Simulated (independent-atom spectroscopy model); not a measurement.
## X-ray reflectivity of Hf / GaN

Simulated: specular X-ray reflectivity by Parratt recursion with Névot-Croce roughness and Henke factors; no beam divergence or background; θ is the grazing angle of incidence, not 2θ. Photon energy 8047.8 eV; layers from the top.

```
layer  density (g/cm³)  thickness (nm)  roughness of its top (nm)
   Hf            12.27            3.31                        0.3
  GaN             6.15       substrate                       0.68
```

```tsv
θ (°)	log₁₀ R
0.1	-0.02
0.15	-0.03
0.2	-0.04
0.25	-0.05
0.3	-0.08
0.35	-0.35
0.4	-0.66
0.45	-0.86
0.5	-1.03
0.55	-1.18
0.6	-1.33
0.65	-1.47
0.7	-1.61
0.75	-1.75
0.8	-1.89
0.85	-2.03
0.9	-2.17
0.95	-2.32
1	-2.47
1.05	-2.63
1.1	-2.78
1.15	-2.93
1.2	-3.08
1.25	-3.22
1.3	-3.34
1.35	-3.45
1.4	-3.53
1.45	-3.59
1.5	-3.64
1.55	-3.68
1.6	-3.71
1.65	-3.74
1.7	-3.77
1.75	-3.81
1.8	-3.85
1.85	-3.89
1.9	-3.94
1.95	-4.00
2	-4.06
2.05	-4.12
```

The reflectivity stays below one half from 0.35° on. Away from its ends the grid shows no minima deeper than 0.02 in log₁₀ R, and log₁₀ R is -4.1 at 2.05°.
